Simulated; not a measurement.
InAs in a nearly undistorted rocksalt structure (run as C2/m, No. 12; In on 2d, As on 2a) at seven volumes, PBE (plane waves, PAW), shape and atoms relaxed at each. One row is withheld.

```json
[
 {"V (Å³/atom)": "21.625", "P (GPa)": "?"},
 {"V (Å³/atom)": "22.338", "P (GPa)": "4.38"},
 {"V (Å³/atom)": "23.051", "P (GPa)": "2.00"},
 {"V (Å³/atom)": "23.763", "P (GPa)": "0.01"},
 {"V (Å³/atom)": "24.476", "P (GPa)": "-1.66"},
 {"V (Å³/atom)": "25.189", "P (GPa)": "-3.06"},
 {"V (Å³/atom)": "25.902", "P (GPa)": "-4.23"}
]
```

Q: Fit the shown pressures and predict the withheld one.

A: P = (3/2)B₀(x^(7/2) − x^(5/2))[1 + (3/4)(B′ − 4)(x − 1)] with x = (V₀/V)^(2/3). Least squares on the six rows gives V₀ = 23.767 Å³/atom, B₀ = 60.7 GPa, B′ = 4.90. At V = 21.625, x = 1.0650 and P = 7.23 GPa. The run itself gave 7.19 GPa.

The start was made up by putting these elements on the sites of the tenorite type; it relaxed to nearly rocksalt, which InAs takes under pressure. It is not the phase usual at ambient conditions (zincblende, space group No. 216). At 23.763 Å³/atom the cell keeps a slight rhombohedral distortion of rocksalt and a stress of up to 0.2 GPa, remainders of the relaxation; at the other volumes it is cubic but for tiny remainders. The cell was relaxed with PBE under the symmetry of its start; of distortions, only those at the zone centre were tested.

Potentials: the later of the program's two PAW sets.
